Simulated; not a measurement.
**LaGa2Ni: Ga vacancy**

Computed with a plane-wave PAW code (scalar-relativistic, PAW set soft_2): PBE, no spin polarisation, 420 eV cutoff, k-mesh 4×4×3 shifted by half a step.

The relaxed host crystal (no gap at this level of theory):

```
CELL_PARAMETERS angstrom
2.13570 -8.86887 0.00000
2.13570 8.86887 0.00000
0.00000 0.00000 4.24568
ATOMIC_POSITIONS crystal
Ga 0.50000 0.50000 0.00000
Ga 0.00000 0.00000 0.50000
Ga 0.29102 0.70898 0.50000
Ga 0.70898 0.29102 0.50000
La 0.14080 0.85920 0.00000
La 0.85920 0.14080 0.00000
Ni 0.42807 0.57193 0.50000
Ni 0.57193 0.42807 0.50000
```

Supercell of 16 atoms, rows of the matrix [[-1,-1,1],[-1,-1,-1],[0,-1,0]] times the cell vectors; Ga vacancy at (0.500, 0.500, 0.000) in fractions of the cell above. Atoms are relaxed at the host's cell, from a start shaken by 0.03 Å near the defect. The cell loses 1 of its 8 Ga, so this is a heavily defective crystal.

Distances from the empty Ga site (Å), by shell of the perfect crystal:

```
shell  perfect crystal  relaxed, charge 0
 4 Ni             2.48               2.49
```

| charge | gap of the cell on the mesh (eV) |
| --- | --- |
| 0 | 0.00 |

Formation energy of the neutral defect: 2.04 eV, taking atoms from and to the elements' standard states (no corrections for gases), so it belongs to those chemical potentials alone.

Caveats: a metal with Cr, Mn, Fe, Co or Ni was run without spin, and may be magnetic; small supercell, so energies and levels can be off by tenths of an eV; one random start near the defect, so other minima are possible.

Wall-clock times, where recorded: PBE single point (16 atoms), 2 s; PBE cell relaxation (8 atoms), 23 s; PBE relaxation (15 atoms), 24 s. They ran on 8 threads of AMD EPYC 9R45 (Zen 5). Launch command: `dft run input.yaml --threads 8 --pin off --max-ram 14336MiB --backend cpu --events-out ev --progress --plain --runs-dir out`. This isn't a like-for-like benchmark. The machines were shared, and the program was a development build.
